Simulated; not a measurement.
Ta2O5:
```cif
data_O10Ta4
_chemical_formula_sum 'O10 Ta4'
_space_group_name_H-M_alt 'P 1'
_space_group_IT_number 1
_cell_length_a 3.66567
_cell_length_b 6.45647
_cell_length_c 7.71480
_cell_angle_alpha 90.000
_cell_angle_beta 90.000
_cell_angle_gamma 90.000
loop_
_space_group_symop_operation_xyz
  'x, y, z'
loop_
_atom_site_label
_atom_site_type_symbol
_atom_site_fract_x
_atom_site_fract_y
_atom_site_fract_z
_atom_site_occupancy
O1 O 0.99932 0.67966 0.50000 1
O2 O 0.00068 0.32034 0.50000 1
O3 O 0.00068 0.67966 0.00000 1
O4 O 0.99932 0.32034 0.00000 1
O5 O 0.50000 0.50000 0.75000 1
O6 O 0.50000 0.50000 0.25000 1
Ta1 Ta 0.50000 0.50000 0.50000 1
Ta2 Ta 0.50000 0.50000 0.00000 1
O7 O 0.50000 0.00000 0.50000 1
O8 O 0.50000 0.00000 0.00000 1
Ta3 Ta 0.00000 0.00000 0.50000 1
Ta4 Ta 0.00000 0.00000 0.00000 1
O9 O 0.00000 0.00000 0.75000 1
O10 O 0.00000 0.00000 0.25000 1
```

This is the r²SCAN-relaxed structure.

**Question.** All from DFT-r²SCAN with PAW potentials, unless another level is named. Estimate the Bader charges.

**Answer.** O -1.26 to -1.16, Ta +3.07 to +3.09 e.

Space group Pccm (No. 49); the relaxed positions lie very close to the higher symmetry Pmmm. The workflow started from an entry of the Crystallography Open Database (COD), which files the formula under space group No. 49. Whether it is the stable phase at ambient conditions was not checked. Symmetry was held in the r²SCAN relaxation; whether a distortion lowers the energy is not shown. The run is not spin-polarised. Scalar-relativistic: spin–orbit coupling is off unless named, which matters more the heavier the elements.

Potentials: the later of the program's two PAW sets.
